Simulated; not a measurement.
LaTe$_{2}$:
```cif
data_La2Te4
_chemical_formula_sum 'Te4 La2'
_space_group_name_H-M_alt 'P4/nmm :1'
_space_group_IT_number 129
_space_group_name_Hall 'P 4ab 2ab -1ab'
_cell_length_a 4.56862
_cell_length_b 4.56862
_cell_length_c 9.27285
_cell_angle_alpha 90.000
_cell_angle_beta 90.000
_cell_angle_gamma 90.000
loop_
_space_group_symop_operation_xyz
  'x, y, z'
  '-y+1/2, x+1/2, z'
  '-x, -y, z'
  'y+1/2, -x+1/2, z'
  'x+1/2, -y+1/2, -z'
  '-y, -x, -z'
  '-x+1/2, y+1/2, -z'
  'y, x, -z'
  '-x+1/2, -y+1/2, -z'
  'y, -x, -z'
  'x+1/2, y+1/2, -z'
  '-y, x, -z'
  '-x, y, z'
  'y+1/2, x+1/2, z'
  'x, -y, z'
  '-y+1/2, -x+1/2, z'
loop_
_atom_site_label
_atom_site_type_symbol
_atom_site_symmetry_multiplicity
_atom_site_Wyckoff_symbol
_atom_site_fract_x
_atom_site_fract_y
_atom_site_fract_z
_atom_site_occupancy
Te1 Te 2 a 0.00000 0.00000 0.00000 1
Te2 Te 2 c 0.00000 0.50000 0.36636 1
La1 La 2 c 0.50000 0.00000 0.27334 1
```

Relaxed at zero pressure with DFT-PBE with PAW potentials.

Task: The volume is lowered by 9 % and shape and atoms relax at that volume. What pressure results, and how do the axes share the change?

Result: 6.0 GPa; a -2.9 %, b -2.9 %, c -3.5 %; the energy rises by 51 meV/atom.

Task: Give the new structure.

Result: 
Space group P4/nmm, origin choice 1 (No. 129); a = b = 4.4358 Å, c = 8.9513 Å, α = β = γ = 90.00°

| atom | site | symmetry | x | y | z |
|---|---|---|---|---|---|
| Te | 2a | -4m2 | 0.0000 | 0.0000 | 0.0000 |
| Te | 2c | 4mm | 0.0000 | 0.5000 | 0.3648 |
| La | 2c | 4mm | 0.5000 | 0.0000 | 0.2743 |

The phase is kept; no other phase was compared at this pressure.

The workflow started from an entry of the Crystallography Open Database (COD), which files this formula under 2 space groups. Whether it is the stable phase at ambient conditions was not checked. The PBE relaxation kept the symmetry of its start; its stability against distortions is not shown here. Scalar-relativistic: spin–orbit coupling is off unless named, which matters more the heavier the elements.

Potentials: the later of the program's two PAW sets.
